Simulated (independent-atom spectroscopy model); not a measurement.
**Rb₂MnF₄: calculated X-ray and electron spectroscopy data**

Density 4.067 g/cm³ (from a DFT-relaxed cell); formula mass 302 g/mol; mass fractions Rb 56.6 %, Mn 18.2 %, F 25.2 %.

**Electron-excited X-ray lines.** Calculated thin-foil intensities (RBEB ionisation, xraylib yields and rates) for an ideal detector. Only a fixed set of main lines is modelled (Kα, Kβ; from Sc Lℓ, Lη, Lα, Lβ1-4,6,15, Lγ1-3; from Gd Mα and Mβ, which are rough), and Siegbahn partners within 80 eV are merged at their weighted mean. Lines under 0.5 % are left out.

Conditions: 80 keV beam, spectrum up to 10 keV.

```csv
energy (keV),assignment,relative intensity
0.556,Mn Lℓ,3.7
0.568,Mn Lη,1.1
0.637,"Mn Lα1,2",27.9
0.648,Mn Lβ1,8.6
0.677,"F Kα1,2",100.0
0.720,"Mn Lβ3,4",1.7
1.482,Rb Lℓ,3.5
1.542,Rb Lη,1.3
1.694,"Rb Lα1,2",86.3
1.752,Rb Lβ1,36.9
1.823,"Rb Lβ3,4",5.1
2.051,"Rb Lγ2,3",0.57
5.895,"Mn Kα1,2",37.6
6.490,"Mn Kβ1,3",5.0
```

**Photoelectron survey.** Simulated survey. Each area is atoms × Dirac-Hartree-Slater cross section × dipole angular factor (unpolarised light) × TPP-2M mean free path, with flat transmission and tabulated elemental binding energies, so there are no chemical shifts. The TPP-2M gap parameter is set to 0, which shortens the paths if the solid is an insulator. Listed are full shells bound by more than 14 eV, with kinetic energy above 150 eV and area above 1 % of the strongest (a doublet is listed only if both partners pass the cuts on binding and kinetic energy, and then whole if its stronger partner passes 1 %); Auger lines and the 2s levels of N, O and F are left out, and shallow levels are bands in real solids.

Conditions: photon energy 1253.6 eV, 54.7° between source and analyser.

| binding energy (eV) | assignment | relative intensity |
| --- | --- | --- |
| 15.3 | Rb 4p3/2 | 7.6 |
| 16.3 | Rb 4p1/2 | 3.9 |
| 30.5 | Rb 4s | 4.4 |
| 47.2 | Mn 3p | 13.8 |
| 82.3 | Mn 3s | 5.8 |
| 112.0 | Rb 3d5/2 | 51.9 |
| 113.0 | Rb 3d3/2 | 35.6 |
| 239.1 | Rb 3p3/2 | 63.5 |
| 248.7 | Rb 3p1/2 | 32.3 |
| 326.7 | Rb 3s | 25.0 |
| 638.7 | Mn 2p3/2 | 54.1 |
| 649.9 | Mn 2p1/2 | 27.5 |
| 685.4 | F 1s | 100.0 |
| 769.1 | Mn 2s | 18.4 |
